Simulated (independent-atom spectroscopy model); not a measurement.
## X-ray reflectivity of SnO₂ / W / CoSi₂ / SiO₂ / GaN

Model calculation of the specular X-ray reflectivity by Parratt recursion with Névot-Croce roughness and Henke factors; no beam divergence or background; θ is the grazing angle of incidence, not 2θ. Photon energy 8047.8 eV; layers from the top.

| layer | density (g/cm³) | thickness (nm) | roughness of its top (nm) |
| --- | --- | --- | --- |
| SnO₂ | 6.6 | 2.01 | 0.17 |
| W | 16.55 | 36.1 | 0.17 |
| CoSi₂ | 4.49 | 46.6 | 0.34 |
| SiO₂ | 2.17 | 6.31 | 0.5 |
| GaN | 6.15 | substrate | 0.14 |

| θ (°) | log₁₀ R |
| --- | --- |
| 0.06 | -0.01 |
| 0.07 | -0.01 |
| 0.08 | -0.01 |
| 0.09 | -0.01 |
| 0.1 | -0.02 |
| 0.11 | -0.02 |
| 0.12 | -0.02 |
| 0.13 | -0.02 |
| 0.14 | -0.02 |
| 0.15 | -0.02 |
| 0.16 | -0.03 |
| 0.17 | -0.03 |
| 0.18 | -0.03 |
| 0.19 | -0.03 |
| 0.2 | -0.03 |
| 0.21 | -0.04 |
| 0.22 | -0.04 |
| 0.23 | -0.04 |
| 0.24 | -0.04 |
| 0.25 | -0.05 |
| 0.26 | -0.05 |
| 0.27 | -0.05 |
| 0.28 | -0.05 |
| 0.29 | -0.06 |
| 0.3 | -0.06 |
| 0.31 | -0.06 |
| 0.32 | -0.06 |
| 0.33 | -0.07 |
| 0.34 | -0.07 |
| 0.35 | -0.08 |
| 0.36 | -0.08 |
| 0.37 | -0.08 |
| 0.38 | -0.09 |
| 0.39 | -0.10 |
| 0.4 | -0.10 |
| 0.41 | -0.11 |
| 0.42 | -0.12 |
| 0.43 | -0.13 |
| 0.44 | -0.14 |
| 0.45 | -0.15 |
| 0.46 | -0.16 |
| 0.47 | -0.18 |
| 0.48 | -0.21 |
| 0.49 | -0.25 |
| 0.5 | -0.30 |
| 0.51 | -0.39 |
| 0.52 | -0.49 |
| 0.53 | -0.59 |
| 0.54 | -0.67 |
| 0.55 | -0.81 |

The reflectivity stays below one half from 0.5° on. Away from its ends the grid shows no minima deeper than 0.02 in log₁₀ R, and log₁₀ R is -0.8 at 0.55°.
